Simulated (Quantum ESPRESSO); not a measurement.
## Quadrupole interaction in MgZnS$_{2}$ (changed cell)

```
MgZnS2
1.0
    3.93872     0.00000     0.00000
    0.00000     3.93872     0.00000
    0.00000     0.00000     5.42338
Mg Zn S
1 1 2
Direct
  0.50000   0.50000   0.50000
  0.00000   0.00000   0.00000
  0.00000   0.50000   0.23750
  0.50000   0.00000   0.76250
```
The cell was made here from a computed Materials Project entry: strained by -2 % along the unique axis and by +1 % across it, atoms relaxed (PBE without dispersion, pw.x of a modified build of Quantum ESPRESSO, symmetry kept). The parent is MgZnS2 in P-4m2; whether this form has been observed was not checked. Stability against distortions was not tested.

Convention: |Vzz| is the largest principal value, η_Q = (Vxx − Vyy)/Vzz, |C_Q| = |eQVzz/h|. Cores are frozen. Against all-electron runs on small test molecules, this scheme's |Vzz| missed by +4 % on Zn, −3 % on S.

Quadrupole moments taken as inputs (sizes, barn, from the tables of PySCF and pymatgen): ²⁵Mg 0.199, ⁶⁷Zn 0.15, ³³S 0.0678.

Task: What do the calculations give at each independent site (field gradients by a PBE PAW density (pw.x of Quantum ESPRESSO, JTH datasets) with the all-electron reconstruction of Petrilli and co-workers, 20 Ha, k-mesh 6×6×4 through Γ)?

Result: 
```tsv
site	site symmetry	Vzz (10²¹ V/m²)	η_Q	∣C_Q∣ (MHz)
Mg (atom 1)	-4m2	under 0.2	–	under 0.94 (²⁵Mg)
Zn (atom 2)	-4m2	1.29	0.00	4.67 (⁶⁷Zn)
S (atoms 3, 4)	2mm	4.80	0.83	7.87 (³³S)
```
